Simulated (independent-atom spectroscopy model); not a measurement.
**Ion backscattering of EuSb₁₂Ru₄**

Material: EuSb₁₂Ru₄, density 8.22 g/cm³ (from a DFT-relaxed cell). Calculated for a thin film: kinematic factor at the mean atomic weight, Rutherford cross section in the laboratory frame with L'Ecuyer screening, area = atoms × cross section. Energy loss, isotope splitting and nuclear resonances are left out, resolution is ideal, and atoms about as light as the ion give no peak.

Conditions: 2 MeV ⁴He ions, scattering angle 160°.

```
energy (keV)  assignment  relative intensity  kinematic factor  cross section (b/sr)
        1715          Ru                24.8            0.8575                  2.64
        1760          Sb               100.0            0.8802                  3.54
        1806          Eu                12.7            0.9028                  5.39
```
